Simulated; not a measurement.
A calculation with the unnamed code. Plane-wave DFT: natural occupations of the f shells on orthogonalised atomic orbitals at the end of the run, rising, by spin; atoms or cell relaxed as the task says.

```
cell
1.0
     4.1095    0.0000    0.0000
     0.0000    8.2170    0.0000
     0.0000    0.0000    6.9738
Cl Gd La O
4 1 3 4
Direct
  0.0000 0.0000 0.3725
  0.0000 0.5000 0.3677
  0.5000 0.7528 0.6319
  0.5000 0.2472 0.6319
  0.0000 0.0000 0.8375
  0.0000 0.5000 0.8223
  0.5000 0.7516 0.1743
  0.5000 0.2484 0.1743
  0.5000 0.0000 0.9938
  0.5000 0.5000 0.9998
  0.0000 0.7552 0.9970
  0.0000 0.2448 0.9970
```

Starting moments (μB): Gd 7.48; others 0.

- cell charge: 0 e
- spin: collinear
- scf start: atoms
- lower state search: off
- functional: PBE
- wave cutoff: 420 eV
- k mesh: 6, 4, 4
- k shift: 0, 0, 0 mesh steps
- gaussian smearing: 0.02 eV
- task: relax cell and atoms

Task: How are the f shells occupied at the end?

Result: 

```
shell atom  shell element  shell spin  shell occupation 1 (e)  shell occupation 2 (e)  shell occupation 3 (e)  shell occupation 4 (e)  shell occupation 5 (e)  shell occupation 6 (e)  shell occupation 7 (e)
         5             Gd          up                       1                       1                       1                       1                       1                       1                       1
         5             Gd        down                    0.01                    0.01                    0.02                    0.02                    0.03                    0.03                    0.03
```

Caveats: Gd without a U keeps its half-filled shell, but its 4f levels lie too near the Fermi level; occupations loosely converged; open f or d shells may hold a state above the lowest.

Cost: the PBE cell relaxation behind this (12 atoms in its input) needed 2.3 min of wall time on 8 threads of Arm Neoverse V2, with a peak memory of 1.5 GiB. The command was `dft run input.yaml --threads 8 --pin off --max-ram 14336MiB --backend cpu --events-out ev --progress --plain --runs-dir out`. The host was shared with other jobs. The program was a development build.
